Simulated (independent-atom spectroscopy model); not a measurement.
KNaNdTaO₅: ion backscattering

Material: KNaNdTaO₅, density 5.548 g/cm³ (from a DFT-relaxed cell). Calculated for a thin film: kinematic factor at the mean atomic weight, Rutherford cross section in the laboratory frame with L'Ecuyer screening, area = atoms × cross section. Energy loss, isotope splitting and nuclear resonances are left out, resolution is ideal, and atoms about as light as the ion give no peak.

Conditions: 2 MeV ⁴He ions, scattering angle 170°.

```
energy (keV)  assignment  relative intensity  kinematic factor  cross section (b/sr)
         725           O                 5.4            0.3625                0.0741
         995          Na                 2.2            0.4974                 0.150
        1330           K                 6.7            0.6651                 0.464
        1791          Nd                67.8            0.8957                  4.67
        1832          Ta               100.0            0.9159                  6.90
```

**Question.** How do the shares of the listed intensity compare with the atomic fractions?

**Answer.** Ta: 54.9 % of the intensity, 11.1 % of the atoms; Nd: 37.2 % of the intensity, 11.1 % of the atoms; K: 3.7 % of the intensity, 11.1 % of the atoms; O: 2.9 % of the intensity, 55.6 % of the atoms; Na: 1.2 % of the intensity, 11.1 % of the atoms. The Rutherford cross section grows roughly as Z².
